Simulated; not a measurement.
(001) slab cut from the bulk of CsZn4P3, P4/mmm (No. 123); the slab's formula is CsZn4P4:

```
CELL_PARAMETERS angstrom
4.09699 0.00000 0.00000
0.00000 4.09699 0.00000
0.00000 0.00000 25.49189
ATOMIC_POSITIONS crystal
P 0.00000 0.00000 0.29421
Zn 0.00000 0.50000 0.35637
Zn 0.50000 0.00000 0.35637
P 0.50000 0.50000 0.40686
Cs 0.00000 0.00000 0.50000
P 0.50000 0.50000 0.59314
Zn 0.00000 0.50000 0.64363
Zn 0.50000 0.00000 0.64363
P 0.00000 0.00000 0.70579
```

These are results of DFT PBE, scalar-relativistic, plane waves, PAW, not measurements. Plane waves to 420 eV, a k mesh through Γ of 9×9×1 on the computed 9-atom cell and Gaussian smearing (0.05 eV); no spin polarisation. The cell repeats along c with a dipole correction in the vacuum.

Problem. What forces act on the atoms?

Solution.
```csv
atom,Fx (eV/Å),Fy (eV/Å),Fz (eV/Å)
P1,0.000,0.000,0.919
Zn2,0.000,0.000,-0.687
Zn3,0.000,0.000,-0.687
P4,0.000,0.000,0.496
Cs5,0.000,0.000,0.000
P6,0.000,0.000,-0.496
Zn7,0.000,0.000,0.687
Zn8,0.000,0.000,0.687
P9,0.000,0.000,-0.919
```

Wall time of the runs: PBE single point (9 atoms), 36 s; PBE cell relaxation (8 atoms), 3.1 min. They ran on one thread (processor not recorded). The times give a sense of scale, and aren't a controlled comparison. The program was a development build.
